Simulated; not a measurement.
ZrO2:
```xyz
12
Lattice="5.2867 0.0000 0.0000 0.0000 5.0722 0.0000 0.0000 0.0000 5.0978" Properties=species:S:1:pos:R:3 pbc="T T T"
Zr     0.1613     3.7208     3.8172
Zr     5.1255     1.3513     1.2684
Zr     2.4821     3.7208     1.2684
Zr     2.8046     1.3513     3.8172
O      1.2117     2.3522     2.5494
O      4.0750     2.7200     0.0005
O      1.4316     2.3522     0.0005
O      3.8551     2.7200     2.5494
O      1.9344     4.7289     3.0949
O      3.3524     0.3432     0.5460
O      0.7090     4.7289     0.5460
O      4.5777     0.3432     3.0949
```

x, y and z are the axes in which the lattice vectors are written.

**Question.** Give the proper piezoelectric stress tensor with relaxed ions from DFT-r²SCAN with PAW potentials.

**Answer.** In C/m², rows x, y, z, Voigt columns; mesh uncertainty up to 0.00.
```
 0.00   0.00   0.00   0.00   0.30   0.00
 0.00   0.00   0.00  -0.75   0.00   0.00
 1.99   1.94   1.49   0.00   0.00   0.00
```

The elastic tensor of the same run (GPa):

```
 354   135   102   0.0   0.0   0.0
 135   387   126   0.0   0.0   0.0
 102   126   380   0.0   0.0   0.0
 0.0   0.0   0.0  85.9   0.0   0.0
 0.0   0.0   0.0   0.0  83.7   0.0
 0.0   0.0   0.0   0.0   0.0   121
```

**Question.** Convert to strain constants d = e·S.

**Answer.** In pC/N:
```
 0.0   0.0   0.0   0.0   3.6   0.0
 0.0   0.0   0.0  -8.7   0.0   0.0
 3.9   3.0   1.9   0.0   0.0   0.0
```

Space group Pca2_1. Symmetry was held in the r²SCAN relaxation. The run is not spin-polarised. Signs of piezoelectric constants follow the polarity of the cell as given.

Potentials: the earlier of the program's two PAW sets. The files were generated under PBE; for other functionals the program regenerates the frozen cores, and for LDA and PBEsol the local potential too.
